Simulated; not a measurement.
Question: Each is relaxed and computed with LDA (plane waves, PAW). Which is the only metal?
A) In2Si2O7, C2/m (Pearson symbol mS22)
B) SnS, Pnma (S on 4c, Sn on 4c)
C) SiC, zinc blende
D) SiNi2, Pnma (Si on 4c, Ni on 4c, Ni on 4c)

Answer: D, SiNi2, Pnma (Si on 4c, Ni on 4c, Ni on 4c). SiNi2: metal; SnS: gap 0.51 eV (indirect); SiC: gap 1.30 eV (indirect); In2Si2O7: gap 3.07 eV (direct). Standing as an ambient phase not checked: In2Si2O7, C2/m (Pearson symbol mS22). Weakly bound layers, chains or molecules computed without a dispersion correction, so cells and soft constants are ill determined: SnS, Pnma (S on 4c, Sn on 4c). All cells were relaxed under the symmetry of their starts (and spin orders); stability against distortions was not tested throughout. Rows with no word on spin ran without spin polarisation. Scalar-relativistic: spin–orbit coupling is off unless named, which matters more the heavier the elements.

Potentials: the later of the program's two PAW sets.
